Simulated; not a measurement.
Rb$_{2}$HgF$_{4}$:
```yaml
crystal:
  lattice:
    - [-2.24637, 2.24637, 6.65491]
    - [2.24637, -2.24637, 6.65491]
    - [2.24637, 2.24637, -6.65491]
  atoms:
    - { symbol: Rb, position: [0.36070, 0.36070, 0.00000] }
    - { symbol: Rb, position: [0.63930, 0.63930, 0.00000] }
    - { symbol: Hg, position: [0.00000, 0.00000, 0.00000] }
    - { symbol: F, position: [0.16573, 0.16573, 0.00000] }
    - { symbol: F, position: [0.83427, 0.83427, 0.00000] }
    - { symbol: F, position: [0.00000, 0.50000, 0.50000] }
    - { symbol: F, position: [0.50000, 0.00000, 0.50000] }
```

x, y and z are the axes in which the lattice vectors are written.

Problem. Give the high-frequency dielectric tensor and the Born effective charge tensors of the independent atoms from DFPT, LDA in a plane-wave PAW code.

Solution. 
ε∞:
```
2.74  0.00  0.00
0.00  2.74  0.00
0.00  0.00  2.52
```
Z* of atom 1 (Rb), rows: field, columns: displacement, in e:
```
1.18  0.00  0.00
0.00  1.18  0.00
0.00  0.00  1.36
```
Z* of atom 3 (Hg), rows: field, columns: displacement, in e:
```
2.52  0.00  0.00
0.00  2.52  0.00
0.00  0.00  2.19
```
Z* of atom 4 (F), rows: field, columns: displacement, in e:
```
-0.93   0.00   0.00
 0.00  -0.93   0.00
 0.00   0.00  -1.68
```
Z* of atom 6 (F), rows: field, columns: displacement, in e:
```
-2.04   0.00   0.00
 0.00  -0.99   0.00
 0.00   0.00  -0.77
```

Space group I4/mmm. The workflow started from a Materials Project entry (that database holds measured and hypothetical structures alike); the Crystallography Open Database copy checked does not list it. Its standing as an ambient phase is unchecked. The cell was relaxed with LDA under the symmetry of its start; of distortions, only those at the zone centre were tested, and some modes there are weakly imaginary. Spin–orbit coupling is left out wherever it is not named.

Potentials: the later of the program's two PAW sets.
